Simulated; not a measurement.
# CmBi

```
CELL_PARAMETERS angstrom
0.00000 3.16400 3.16400
3.16400 0.00000 3.16400
3.16400 3.16400 0.00000
ATOMIC_POSITIONS crystal
Cm 0.50000 0.50000 0.50000
Bi 0.00000 0.00000 0.00000
```

Atoms are numbered in the order listed.

The cell is COD entry 1527406, as deposited and not checked against the literature; nothing was relaxed.

Semilocal functionals without a Hubbard term describe localised f shells poorly; where the shell is localised, the real material differs.

Runs of this kind can end on a higher state of the open shell or of the magnetic order, so this needn't be the ground state of the method.

Spin–orbit coupling is left out, though it moves levels of the heavy atoms by tenths of an eV or more.

Methods: DFT, PBE, all-electron LAPW, scalar-relativistic; DFT, PBE, PAW with the program's default frozen-core files, scalar-relativistic.

For LAPW: a Γ-centred 9×9×9 k mesh, Fermi–Dirac smearing of 0.03 eV, basis error target 0.25 meV/atom, spin-polarised from start moments Cm1 7 μB. PAW takes a cutoff of 420 eV at this cell. The runs share mesh, smearing and spin set-up. Values come from LAPW unless marked.

| Property | Result |
| --- | --- |
| Moment of the cell | 6.98 μB |
| Moments in the spheres | Cm1 6.89, Bi2 -0.07 μB |
| Density of states at the Fermi level (0.2 eV bin) | 0.29 states/eV per cell |
| Bader charges (from the PAW run) | Cm1 +1.27, Bi2 -1.27 e |
| Pressure at this cell | 3.40 GPa |
| Volume per atom | 213.7 bohr³ |

Problem. Band gap: what does the calculation give?

Solution. none: bands cross the Fermi level, a metal.

Problem. Löwdin charges (with 0.03 e of the cell spilling out of the atomic basis, so their sizes and signs hang on that basis): what does the calculation give?

Solution. Cm1 0.20, Bi2 -0.17 e.

Cost: of two timed runs behind this (inputs of 2 atoms), the shorter needed 16 s of wall time and the longer 62 s, on one thread (processor not recorded). The program was a development build.
